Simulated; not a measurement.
Given:

InP in space group Pm-3n (No. 223; In on 6c, P on 6d), a = 7.2722 Å, b = 7.2722 Å, c = 7.2722 Å, α = 90.00°, β = 90.00°, γ = 90.00°.

This is the r²SCAN-relaxed structure.

**Question.** All from r²SCAN in a plane-wave PAW code, unless another level is named. Predict the Bader charges.

**Answer.** In +0.98, P -0.98 e.

The start of the workflow was typed in or built on a structure type; neither database checked (COD, Materials Project) lists it. It is not the phase usual at ambient conditions (space group No. 216). Symmetry was held in the r²SCAN relaxation; whether a distortion lowers the energy is not shown. The volume moved by 28 % from the start of the relaxation.

Potentials: the later of the program's two PAW sets.
